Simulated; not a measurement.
Two states of CaMnO$_{3}$

```
CELL_PARAMETERS angstrom
3.87817 3.87817 0.00000
0.00000 3.87817 3.87817
3.87817 0.00000 3.87817
ATOMIC_POSITIONS crystal
Ca 0.00000 0.00000 0.00000
Ca 0.50000 0.50000 0.50000
Mn 0.25000 0.25000 0.25000
Mn 0.75000 0.75000 0.75000
O 0.00000 0.50000 0.00000
O 0.50000 0.00000 0.50000
O 0.00000 0.00000 0.50000
O 0.50000 0.50000 0.00000
O 0.00000 0.50000 0.50000
O 0.50000 0.00000 0.00000
```

Level: r2SCAN; 500 eV; 4×4×4 Γ-centred mesh; fermi-dirac occupations (width 0.1 eV); the program, fixed geometry.

State A: Mn3 up, Mn4 down (collinear spin). State B: Mn3 up, Mn4 up (collinear spin).

Problem. Compare the two self-consistent states.

Solution. State A is lower by 7.9 meV an atom at zero smearing; in free energy at this smearing B lies +6.5 meV an atom from A. So small a gap isn't resolved on this mesh where a state is a metal.

```tsv
state	free energy (meV/atom)	largest moment in a small sphere (μB)	net moment (μB/cell)	gap on mesh (eV)	pressure (GPa)	largest force (eV/Å)
A	0.0	2.50	0.00	0.61	-18.9	0.00
B	6.5	2.62	6.31	metal	-16.9	0.00
```

Origin: a known structure type with other elements, at an estimated volume, so it need not be a known compound. Caveats: atoms or cell far from equilibrium; semilocal functionals often miss the gap of such magnets; the k mesh is coarse if the cell is a metal.

Of two timed runs behind this (inputs of 10 atoms), the shorter took 30 s of wall time and the longer 41 s, on 2 threads (processor not recorded). The program was a development build.
